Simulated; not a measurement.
SiO2 (Fd-3m), relaxed and computed with several functionals (plane waves, PAW). Much of their spread follows the volume that each gives.

```json
[
 {"functional": "LDA", "V (Å³/atom)": "16.74", "K_Hill (GPa)": "156"},
 {"functional": "PBEsol", "V (Å³/atom)": "17.09", "K_Hill (GPa)": "149"},
 {"functional": "PBE", "V (Å³/atom)": "17.30", "K_Hill (GPa)": "145"},
 {"functional": "r²SCAN", "V (Å³/atom)": "16.89", "K_Hill (GPa)": "?"}
]
```

Fit a straight line to ln K against ln V and predict the withheld value.

Least squares on the 3 shown rows: ln K = -2.22 × ln V + (11.305), with a scatter of 0 %. For r²SCAN this gives 153. The run itself gave 158, outside the scatter: the line misses something about this case.

Not the usual ambient phase: SiO2, Fd-3m (Si on 8a, O on 16c). Unstable at this level: SiO2, Fd-3m (Si on 8a, O on 16c) with LDA; SiO2, Fd-3m (Si on 8a, O on 16c) with PBEsol; SiO2, Fd-3m (Si on 8a, O on 16c) with PBE; SiO2, Fd-3m (Si on 8a, O on 16c) with r²SCAN. All cells were relaxed under the symmetry of their starts, which holds them in this unstable structure.

Potentials: the later of the program's two PAW sets.

The program is a plane-wave DFT code.
